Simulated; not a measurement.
How far is this Ti2Al from the hull?

Level of theory: DFT PBE, scalar-relativistic, plane waves, PAW. All cells share a 420 eV cutoff and Γ-centred k meshes spaced at most about 0.3 Å⁻¹ (about 0.25 or finer for metals, 2π included). No spin polarisation.

The zero of energy is the elements' standard structures at the same level; no fitted shifts are applied.

Temperature and zero-point effects are left out.

The competitors are the elements and 7 reference phases of this chemical system (from databases or known types: Ti2Al, Ti3Al, Ti3Al5, Ti5Al11, TiAl, TiAl2, TiAl3), relaxed at the same level; other known phases may be missing.

The candidate was reached from: Ta2H type (C222).

```
Ti Al
1.0
     1.42309   -2.57858    0.00000
     1.42309    2.57858    0.00000
     0.00000    0.00000    7.02674
Ti Al
2 1
Direct
  0.00000 0.50000 0.33643
  0.50000 0.00000 0.66357
  0.00000 0.00000 0.00000
```

**Question.** Is it stable, and against what?

**Answer.** Not stable. Its formation energy is -0.060 eV/atom. The lowest competing mixture at this composition is this:

```tsv
phase	space group	source	share of atoms	ΔE_f (eV/atom)
TiAl	P4/mmm (No. 123)	COD	0.3333	-0.406
Ti3Al	P6_3/mmc (No. 194)	COD	0.6667	-0.280
```

The mixture lies at -0.322 eV/atom, and the candidate lies 0.26 eV/atom above it. The candidate matches no cell in the subsets of the Crystallography Open Database and the Materials Project at hand. A phase this far over the hull is unlikely to be made. Shaken at random and relaxed again it fell by 110 meV/atom, so it probably isn't a firm minimum.
